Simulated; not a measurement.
## AcP (zincblende structure)

Computed with an electronic-structure code (plane waves, PAW, 600 eV cutoff): PBEsol, scalar-relativistic, no spin polarisation, Γ-centred 6×6×6 mesh, 0.05 eV Gaussian smearing; PAW files: the program's generated set soft_2.

```
Ac P
1.0
     0.00000    3.39334    3.39334
     3.39334    0.00000    3.39334
     3.39334    3.39334    0.00000
Ac P
1 1
Direct
  0.00000 0.00000 0.00000
  0.25000 0.25000 0.25000
```

The start was a prototype's sites filled with these elements, not a measured cell.

The cell above was scaled in volume, its shape and atoms being fixed by the lattice's symmetry. Energies are counted from the cell above.

Cell and atoms are those of this level's equilibrium.

```csv
V (Å³/atom),ΔE (meV/atom),P from the stress (GPa)
37.510,9.31,1.97
38.292,2.26,0.94
39.073,0.00,0.00
39.855,2.12,-0.86
40.636,8.23,-1.64
```

Task: Do the energies and the pressures agree? Compare −ΔE/ΔV between neighbouring points (1 meV/Å³ = 0.1602 GPa) with the mean of their pressures.

Result: 
| interval (Å³/atom) | −ΔE/ΔV (GPa) | mean P (GPa) |
| --- | --- | --- |
| 37.51 to 38.29 | 1.4 | 1.5 |
| 38.29 to 39.07 | 0.5 | 0.5 |
| 39.07 to 39.85 | -0.4 | -0.4 |
| 39.85 to 40.64 | -1.3 | -1.2 |
They differ by 0.01 GPa at most.

Task: What do the two routes give for V0, B0 and B0′?

Result: A third-order Birch–Murnaghan fit of the energies: V0 = 39.07 Å³/atom, B0 = 45 GPa, B0′ = 3.6. A polynomial of P in ln V, with B = −dP/d ln V at P = 0: V0 = 39.07 Å³/atom, B0 = 45 GPa, B0′ = 3.7.

B0·V0 = 44.8 GPa × 39.07 Å³ = 10.93 eV/atom sets the scale: near the minimum ΔE ≈ ½ B0 V0 x², with x = V/V0 − 1, and a pressure of 0.4 GPa squeezes the volume by about 1 %. At the ends of the curve: x = −4.0 % predicts 8.7 meV/atom and the run gives 9.3; x = +4.0 % predicts 8.7 meV/atom and the run gives 8.2. The curve is steeper than the parabola on the compressed side and flatter on the expanded side: the bulk modulus rises with pressure.

 Spin–orbit coupling, which matters for such heavy elements, is left out.

Run times: 5 of the runs behind this (PBEsol single point; inputs of 2 atoms) needed 1.2 to 4.5 s of wall time each (median 1.4 s), on 4 threads of Intel Xeon Platinum 8559C (Emerald Rapids). Launch command: `dft run input.yaml --threads 4 --pin off --max-ram 4096MiB --backend cpu --events-out ev --progress --plain --runs-dir out`. The hosts were shared, and the program was a development build.
